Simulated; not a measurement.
**Calculated 101Ru nuclear quadrupole resonance for Ru under strain**

Cell: an entry of the Crystallography Open Database (COD), relaxed with PBE at fixed cell and then changed (z compressed by 1 %, ions relaxed).

```cif
data_structure
_symmetry_space_group_name_H-M 'P 1'
_symmetry_Int_Tables_number 1
_cell_length_a 2.7058
_cell_length_b 2.7058
_cell_length_c 4.2391
_cell_angle_alpha 90.000
_cell_angle_beta 90.000
_cell_angle_gamma 120.000
_cell_volume 26.88
loop_
_atom_site_label
_atom_site_type_symbol
_atom_site_fract_x
_atom_site_fract_y
_atom_site_fract_z
_atom_site_occupancy
Ru1 Ru 0.33333 0.66667 0.25000 1
Ru2 Ru 0.66667 0.33333 0.75000 1
```

Atoms are numbered from 1 in the order listed; like atoms form one site, named after its first atom.

Method: Kohn–Sham DFT, PBE, plane waves and PAW, scalar-relativistic, 420 eV cutoff, Γ-centred 20×20×11 k-points, Fermi–Dirac smearing 0.05 eV.

101Ru: I = 5/2, Q = 457.0 mb (year-2017 value). Static lattice, zero field.

Question: Predict the zero-field 101Ru lines of each site.

Answer: For I = 5/2 and η = 0 the lines are 3|C_Q|/20 and twice that; η pulls their ratio below 2.

```
site  atoms  V_zz (10²¹ V/m²)  C_Q (MHz)     η  line frequencies (MHz)
  Ru   1, 2             -1.52      -16.8  0.00              2.51, 5.03
```

Question: And for 99Ru (I = 5/2, Q = 79.00 mb) on Ru?

Answer: C_Q scales with Q to -2.90 MHz, with lines at 0.434, 0.869 MHz.

An axis of threefold or higher order runs through Ru, so V_zz lies along it and η is zero.

The run finds no gap above 0.1 eV (a metal, or nearly one), so the gradients can move by 10 % or more with the k-mesh. Without spin–orbit coupling (the program notes it for Ru) the gradients can shift by some per cent, and by up to a factor of two, as the program warns. With these PAW files V_zz is typically within 2 to 3 % of all-electron values, but misses above 10 % occur on Ru. At this changed cell the PBE pressure is 8 GPa.

The relaxation (1 step) took 4.6 s of wall time (4.6 s of CPU time) and 0.52 GiB at its peak, on 1 thread of Intel Xeon 6975P-C (Granite Rapids) (x86_64; 16 cores open to the job, memory cap 3.0 GiB, no GPU), a shared host with a load of 0.1 a core.
